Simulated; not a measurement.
Input file for the program:

Input:
```yaml
crystal:
  lattice:
    - [1.6316053241, -5.014044329, 0.0]
    - [1.6316053241, 5.014044329, 0.0]
    - [0.0, 0.0, 4.0439897966]
  atoms:
    - { symbol: Zr, position: [0.638069305, 0.361930695, 0.25] }
    - { symbol: Zr, position: [0.361930695, 0.638069305, 0.75] }
    - { symbol: Ni, position: [0.9169334042, 0.0830665958, 0.25] }
    - { symbol: Ni, position: [0.0830665958, 0.9169334042, 0.75] }
kpoints:
  mp_grid: { grid: [13, 13, 10] }
  band_path:
    path:
      - [[0.0, 0.0, 0.0], [-0.5, 0.5, 0.0], [-0.2764724354, 0.7235275646, 0.0]]  # Γ-Y-C_0
      - [[0.2764724354, 0.2764724354, 0.0], [0.0, 0.0, 0.0], [0.0, 0.0, 0.5], [0.2764724354, 0.2764724354, 0.5]]  # Σ_0-Γ-Z-A_0
      - [[-0.2764724354, 0.7235275646, 0.5], [-0.5, 0.5, 0.5], [-0.5, 0.5, 0.0]]  # E_0-T-Y
      - [[0.0, 0.0, 0.0], [0.0, 0.5, 0.0], [0.0, 0.5, 0.5], [0.0, 0.0, 0.5], [-0.5, 0.5, 0.5]]  # Γ-S-R-Z-T
    npoints: 10
hamiltonian:
  xc: r2scan
  pseudopotentials: { kind: paw }
scf:
  n_extra_bands: 8
  convergence: { dr2_threshold: 0.0000000001 }
  occupations: { method: gaussian, width: 0.1 }
checkpoint: { write: metal.run }
output:
  forces: true
  stress: true
  eigenvalues: true
  cutoff_correction: 700 eV
  dos:
    e_range: [-15.0, 12.0]
    de: 0.05
    nscf_kmesh: { grid: [20, 20, 15] }
    projected: { site_lists: { cell: [Ni, Zr] } }
```

Output (shortened):

```
Pseudopotential: Zr, paw, valence charge 12
Pseudopotential: Ni, paw, valence charge 18
Functional definition: r2SCAN
Crystal: 4 atoms, lattice volume = 66.167 Å³
Basis set: ecut = 500 eV, 1669 PW (Γ), exchange–correlation on 160×160×120 points (64 copies of the dense FFT grid, shifted against one another)
Bands: 38, of which v1, the nominal top of the filled ones, is band 30 counted from 1 (29 counted from 0)
Symmetry: 8 space group operations
Space group: Cmcm (ITA 63), of the structure as read, at distance tolerance 4.0e-5 Å
k-points: 294 of 1690
SCF iter   1: F=—  HF=-20082.424762 eV  |F-HF|=—  |Δ(HF+E_count)|=         —  Δρ=3.73e-2  dr2=9.79e-1  dr2_τ=1.11e-1  ethr=1.77e-3  ⟨swp⟩=5.1  Hψ=36249  notcnv=0
preconditioner: auto → Kerker (q_TF=auto, 2.684 Å⁻¹)
SCF iter   2: F=—  HF=-20082.642827 eV  |F-HF|=—  |Δ(HF+E_count)|=   2.18e-1  Δρ=6.38e-2  dr2=1.78e0  dr2_τ=2.74e-2  ethr=1.63e-3  ⟨swp⟩=2.8  Hψ=19742  notcnv=0  defer=610
SCF iter   3: F=—  HF=-20082.499632 eV  |F-HF|=—  |Δ(HF+E_count)|=   1.43e-1  Δρ=1.91e-2  dr2=1.21e-1  dr2_τ=2.01e-3  ethr=1.63e-3  ⟨swp⟩=2.0  Hψ=13821  notcnv=0  defer=610
SCF iter   4: F=—  HF=-20082.491562 eV  |F-HF|=—  |Δ(HF+E_count)|=   8.07e-3  Δρ=1.74e-2  dr2=1.50e-1  dr2_τ=1.46e-3  ethr=2.02e-4  ⟨swp⟩=2.6  Hψ=18996  notcnv=0  defer=630
SCF iter   5: F=—  HF=-20082.482393 eV  |F-HF|=—  |Δ(HF+E_count)|=   9.17e-3  Δρ=3.59e-3  dr2=8.42e-3  dr2_τ=5.36e-5  ethr=2.02e-4  ⟨swp⟩=2.0  Hψ=15092  notcnv=0  defer=630
SCF iter   6: F=—  HF=-20082.482241 eV  |F-HF|=—  |Δ(HF+E_count)|=   1.51e-4  Δρ=1.52e-3  dr2=1.35e-3  dr2_τ=1.04e-5  ethr=1.40e-5  ⟨swp⟩=1.1  Hψ=11134  notcnv=0  defer=630
SCF iter   7: F=—  HF=-20082.482207 eV  |F-HF|=—  |Δ(HF+E_count)|=   3.39e-5  Δρ=2.52e-4  dr2=3.89e-5  dr2_τ=8.33e-7  ethr=2.25e-6  ⟨swp⟩=1.4  Hψ=10932  notcnv=0  defer=630
SCF iter   8: F=—  HF=-20082.482205 eV  |F-HF|=—  |Δ(HF+E_count)|=   2.01e-6  Δρ=7.60e-5  dr2=2.76e-6  dr2_τ=2.02e-8  ethr=6.48e-8  ⟨swp⟩=2.1  Hψ=16744  notcnv=0  defer=630
SCF iter  12: F=-20082.482206 eV  HF=-20082.482206 eV  |F-HF|=1.46e-11  |Δ(HF+E_count)|=  8.00e-11  Δρ=2.42e-7  dr2=5.24e-11  dr2_τ=9.76e-13  ethr=1.00e-12  ⟨swp⟩=8.0  Hψ=50596  notcnv=0
SCF 1 converged in 12 iterations: F = -20082.482206 eV  dr2 = 5.24e-11
NSCF: frozen V_eff on 114 k-points
NSCF: frozen V_eff on 888 k-points
SCF converged after 12 iterations
Free energy (F): -20082.482206 eV
Harris-Foulkes:  -20082.482206 eV  (|F-HF|=1.46e-11)
Internal energy: -20082.473711 eV  (E = F + TS)
E sigma→0 (E₀):  -20082.477959 eV
Entropy (-TS):   -0.008494 eV (-2.124 meV/atom)
Estimated correction to a cutoff of 700 eV: -0.010751 eV
Fermi energy:    15.860324 eV
--- Per-component energies (eV) ---
  E_band       = -876.292781
  E_kinetic    = 1232.894742
  E_local      = -9836.817435  (includes V_loc(G=0)·N_el)
  E_nonlocal   = 1432.403784
  E_hartree    = 4094.771610
  E_xc         = -470.507692
  E_vxc        = -659.251171  (∫ρ·V_xc dr)
  E_paw        = -9227.109383  (= ΣΔE_a)
  E_vpaw       = -1278.083599  (= ΣTr[D̂ρ^β])
  E_aug_tail   = 0.000487  (compensation charges beyond the density's cutoff)
  E_vtau       = 43.017641  (kinetic-family band-sum trace: ∫τ·v_τ [+ j·A + Jᵃ·Aᵃ] dr)
  E_ewald      = -7307.180205
  E_core_change = -0.929620  (= ΣΔE_core)
  E_smearing   = -0.008494  (= −TS)
  E_closure    =  0.000000  (closes the sum)
  Σ components = -20082.482206   (vs F -20082.482206, Δ=0.00e0)
  [band-id]    e_kinetic+e_local+e_nonlocal+2·e_hartree+e_vxc+e_vpaw+e_augmentation_tail+e_vtau = -876.292331   (vs E_band -876.292781, Δ=4.50e-4)
--- Forces (eV/Å), atoms counted from 1 ---
  atom   1  Zr     0.00000000     0.00011210     0.00000000
  atom   2  Zr     0.00000000    -0.00011210     0.00000000
  atom   3  Ni     0.00000000     0.00032869     0.00000000
  atom   4  Ni     0.00000000    -0.00032869     0.00000000
  max |Σ_I F_I| component: 0.0 eV/Å
--- Stress (GPa, compression-positive) ---
        0.002186       0.000000       0.000000
        0.000000       0.002587       0.000000
        0.000000       0.000000       0.001649
  P = ⅓ Tr σ = 0.0021 GPa (0.021 kbar)
--- Band table (eV; the first three rows and the last of 294) ---
  k-point 0: bands = ["-91.2546", "-91.2487", "-50.2277", "-50.1891", "-50.1544", "-50.1479", "-50.1371", "-50.1129", "-34.6563", "-34.5893", "-12.1563", "-12.0977", "-11.8575", "-11.7979", "-11.7586", "-11.7394", "8.4071", "11.4878", "11.9598", "12.2864", …
  k-point 1: bands = ["-91.2545", "-91.2489", "-50.2271", "-50.1907", "-50.1542", "-50.1480", "-50.1359", "-50.1132", "-34.6542", "-34.5905", "-12.1466", "-12.0995", "-11.8704", "-11.7966", "-11.7674", "-11.7411", "8.5345", "11.5199", "11.9362", "12.3415", …
  k-point 2: bands = ["-91.2540", "-91.2493", "-50.2253", "-50.1949", "-50.1538", "-50.1485", "-50.1327", "-50.1141", "-34.6485", "-34.5943", "-12.1189", "-12.1025", "-11.9054", "-11.7932", "-11.7931", "-11.7458", "8.9052", "11.5821", "11.9526", "12.4898", …
  k-point 293: bands = ["-91.2517", "-91.2517", "-50.2129", "-50.2129", "-50.1511", "-50.1511", "-50.1209", "-50.1209", "-34.6181", "-34.6181", "-12.2165", "-12.2165", "-11.7931", "-11.7931", "-11.7704", "-11.7704", "11.5907", "11.5907", "12.4500", "12.4500", …
```

Cost: very roughly 5 core-minutes on shared cores.

The workflow started from a Materials Project entry (that database holds measured and hypothetical structures alike); the Crystallography Open Database files this formula in space group No. 63, but the cells were not matched. Its standing as an ambient phase is unchecked. Symmetry was held in the r²SCAN relaxation; whether a distortion lowers the energy is not shown. No spin polarisation was allowed. Spin–orbit coupling is left out wherever it is not named.

Potentials: the later of the program's two PAW sets.

The program is a plane-wave DFT code.
